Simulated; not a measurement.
**Relaxing a structure of Pb**

The start is a generated cell, Pb placed in the lonsdaleite structure type. The cell and all atomic positions are relaxed at zero pressure with r2SCAN (plane waves to 500 eV, PAW, scalar-relativistic). First-step values are on the input's coarse k-mesh.

Input (later rounds restart from its end on a renewed k-mesh):
Input:
```yaml
crystal:
  lattice:
    - [4.9129734, 0, 0]
    - [-2.4564867, 4.2547597, 0]
    - [0, 0, 8.194166]
  atoms:
    - { symbol: Pb, position: [0.33333333, 0.66666667, 0.05995] }
    - { symbol: Pb, position: [0.66666667, 0.33333333, 0.55995] }
    - { symbol: Pb, position: [0.66666667, 0.33333333, 0.94005] }
    - { symbol: Pb, position: [0.33333333, 0.66666667, 0.44005] }
basis: { ecutwfc: 500, ecutrho_ratio: 4, xc_grid: 4, fft_grid_basis: typed }
kpoints: { mp_grid: { grid: [8, 8, 4] } }
hamiltonian:
  xc: r2scan
  dispersion: none
  pseudopotentials: { paw: { folder: ./paw }, kind: paw }
scf: { occupations: { method: fermi_dirac, width: 0.05 } }
relax: { f_tol: 0.01, max_steps: 100, cell: { stress_tol: 0.02 } }
output: { forces: true, stress: true }
```

Problem. How much energy is released per atom?

Solution. 0.005 eV/atom.

Problem. How does the volume per atom move from start to end?

Solution. -2.0 %, from 42.82 to 41.97 Å³/atom.

Problem. How do the shortest distances between atoms change?

Solution. The closest pairs of elements (up to four, under 3.6 Å), start → end: Pb–Pb 3.00 → 3.01 Å.

Problem. Give the final cell and atomic positions.

Solution. 
```cif
data_Pb4
_chemical_formula_sum 'Pb4'
_space_group_name_H-M_alt 'P63/mmc'
_space_group_IT_number 194
_space_group_name_Hall '-P 6c 2c'
_cell_length_a 4.89896
_cell_length_b 4.89896
_cell_length_c 8.07663
_cell_angle_alpha 90.000
_cell_angle_beta 90.000
_cell_angle_gamma 120.000
loop_
_atom_site_label
_atom_site_type_symbol
_atom_site_symmetry_multiplicity
_atom_site_Wyckoff_symbol
_atom_site_fract_x
_atom_site_fract_y
_atom_site_fract_z
_atom_site_occupancy
Pb1 Pb 4 f 0.33333 0.66667 0.06289 1
```

The space group stays P6₃/mmc (No. 194) (the run could not lower it); the end is AFLOW prototype A_hP4_194_f (as in C), with 4 atoms in the primitive cell. Final values are on a 11×11×6 k-mesh of the relaxed cell. No spin polarisation in the result.

The run could not lose the symmetry of its start, so the end can be a saddle point.

The relaxed structure here is a generated cell of Pb: the first start was made by placing the elements on the sites of a structure type, and the end was not matched to a known phase here, so it may be hypothetical. Known forms of Pb include space group No. 225.
